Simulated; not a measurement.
The cell whose phonons are given is a generated cell of Ru: the first start was made by placing the elements on the sites of a structure type, and the end was not matched to a known phase here, so it may be hypothetical. Known forms of Ru include space group No. 194.

Phonons of a relaxed structure of Ru by density-functional perturbation theory (low response-accuracy setting, no LO–TO term) at Γ and zone-boundary points with q components 0 or ½ of the primitive reciprocal vectors. These are PBE (plane waves to 420 eV, PAW, scalar-relativistic) values and carry that method's errors. Γ-centred k-mesh 18×18×18, Fermi–Dirac smearing 0.05 eV. The values are rounded to 5 cm⁻¹; in metals and narrow-gap cells they move by 10 % and more with mesh and smearing.

```yaml
crystal:
  lattice:
    - [2.51129, 0.00000, 0.00000]
    - [0.00000, 2.51129, 0.00000]
    - [0.00000, 0.00000, 2.51129]
  atoms:
    - { symbol: Ru, position: [0.00000, 0.00000, 0.00000] }
```

Space group Pm-3m (No. 221), simple cubic type.

| q | wavenumbers (cm⁻¹; i marks imaginary) |
|---|---|
| Γ | 0 (×3) |
| X (½, 0, 0) | 70i (×2), 50 |
| M (½, ½, 0) | 75i, 25i (×2) |
| R (½, ½, ½) | 90 (×3) |

It is dynamically unstable: imaginary modes at X (½, 0, 0) (70i cm⁻¹), M (½, ½, 0) (75i cm⁻¹).

Following the mode at M (½, ½, 0): The pattern moves Ru by 1.00 (largest amplitude of each element, relative to the largest of all) and lowers the symmetry to P4/nmm (No. 129) in a cell of 2 atoms. On relaxation it does not go back: it reaches I4/mmm (No. 139), AFLOW prototype A_tI2_139_a (A_a), 0.58 eV/atom below the parent; volume -10.0 %.

Ru is modelled in the tetragonal space group I4/mmm (No. 139), Pearson symbol tI2. Conventional cell: a = 3.2278 Å, b = 3.2278 Å, c = 2.7365 Å, α = 90.00°, β = 90.00°, γ = 90.00°. Ru on 2b is coordinated by 10 Ru at 2.661–2.737 Å and 4 Ru at 3.228 Å. (Neighbours: up to the widest gap in distance over summed covalent radii, below 1.35, at either atom.)
(The calculation used a cell of 1 atom; values per cell refer to that cell.)

No spin polarisation in the result. A magnetic state may lie lower.
